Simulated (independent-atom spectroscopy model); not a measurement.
# Electron backscattering and penetration of CaMnBi₂

Material: CaMnBi₂, density 7.594 g/cm³ (from a cell in the Crystallography Open Database). Simulated by single-scattering Monte Carlo in a thick homogeneous target (6000 tracks per energy, so values carry statistical noise): Dirac partial-wave elastic cross sections of free atoms and continuous slowing down by the Joy-Luo formula, without straggling or secondary electrons. Tracks are followed down to 3 % of the beam energy or 100 eV, whichever is larger.

Input settings:

```yaml
task: "sem"
elements: ["Ca", "Mn", "Bi"]
counts: [1, 1, 2]
density: 7.594   # g/cm^3
beam_energy: [3, 20, 50]   # keV
tilt: 0   # deg
```

Beam tilt 0° from the normal.

```
beam (keV)  backscatter coefficient  mean exit energy / beam energy  depth holding 99 % of tracks (nm)  median deposition depth (nm)  radius holding 90 % of exits (nm)
         3                     0.41                            0.73                                 84                            23                                 37
        20                     0.44                            0.76                               1300                           380                                640
        50                     0.47                            0.77                               5700                          1600                               2900
```

Run: 2.1 s of CPU time on 1 thread of Intel(R) Xeon(R) Processor @ 2.60GHz (shared host), peak memory 0.87 GiB.
